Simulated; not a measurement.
Input and command of a calculation (plane waves; scalar-relativistic PAW potentials unless the input names others):

```yaml
crystal:
  lattice:
    - [3.1632994378, 0.0, 0.0]
    - [0.0, 3.1632994378, 0.0]
    - [0.0, 0.0, 3.7290173842]
  atoms:
    - { symbol: Cd, position: [0.0, 0.0, 0.0] }
    - { symbol: Pt, position: [0.5, 0.5, 0.5] }
basis:
  ecutwfc: 420
kpoints:
  mp_grid: { grid: [14, 14, 12] }
hamiltonian:
  xc: pbesol
scf:
  occupations: { method: gaussian, width: 0.1 }
  max_iter: 3
output:
  forces: true
  eigenvalues: true
  stress: true
```

```bash
dft run input.yaml --threads 1 --pin off --max-ram 1331MiB --backend cpu --events-out ev --progress --plain --runs-dir out
```

Abridged log:
```
Pseudopotentials: kind: paw
Pseudopotential: Cd, paw, valence charge 20, recommended cutoff 420 eV (normal)
Pseudopotential: Pt, paw, valence charge 18, recommended cutoff 420 eV (normal)
Functional definition: PBEsol
Crystal: 2 atoms, lattice volume = 37.314 Å³
Basis set: ecut = 420 eV, 741 PW (Γ), exchange–correlation on 48×48×50 points (8 copies of the dense FFT grid, shifted against one another)
Bands: 23, of which v1, the nominal top of the filled ones, is band 19 counted from 1 (18 counted from 0)
Symmetry: 16 space group operations
Space group: P4/mmm (ITA 123), of the structure as read, at distance tolerance 3.3e-5 Å
k-points: 252 of 2352
Initial density: superposition of atomic densities (neutral atoms: chi_scale 0, normalization atom), corrected by the library's trained network
Initial wavefunctions: pseudopotential atomic-orbital guess
Functional: x = pbesol(κ = 0.804, μ = 0.12345679), c = pbesol(β = 0.046)
SCF iter   1: F=—  HF=-20568.329613 eV  |F-HF|=—  |Δ(HF+E_count)|=         —  Δρ=1.20e-2  dr2=6.38e-2  ethr=1.77e-3  ⟨swp⟩=4.0  Hψ=49998  notcnv=0
SCF iter   2: F=—  HF=-20568.315467 eV  |F-HF|=—  |Δ(HF+E_count)|=   1.41e-2  Δρ=4.13e-3  dr2=6.69e-3  ethr=1.68e-4  ⟨swp⟩=3.7  Hψ=31787  notcnv=0
SCF iter   3: F=—  HF=-20568.313851 eV  |F-HF|=—  |Δ(HF+E_count)|=   1.62e-3  Δρ=1.43e-3  dr2=8.55e-4  ethr=1.76e-5  ⟨swp⟩=3.0  Hψ=29834  notcnv=0
```

Task: What should be changed?

Result: The fault is too few SCF iterations (scf.max_iter: not typed → 3, the first being the value of the sound run). Setting it back cures it. The log, from which this was withheld above, says: «Error: did not converge after 3 iterations: dr2 = 8.55e-4 (threshold 1.00e-7), under the density mixer `msr1`, which `scf.mixing.algorithm: auto` chose by the deck's other keys (type `scf.mixing.algorithm: msr1` to keep it); raise `scf.max_iter`, which need not help a stalled SCF, or adjust the mixing (`scf.mixing`) or, under a smearing, its width (`scf.occupations.width` …» The run stopped without converging. A reference run from the same start on usual settings converged with pressure -13.84 GPa, largest force 0.000 eV/Å, no gap on the mesh.

Of two timed runs behind this (inputs of 2 atoms; 1 unconverged or failed), the shorter lasted 18 s of wall time and the longer 28 s, on one thread (processor not recorded). The program was a development build.
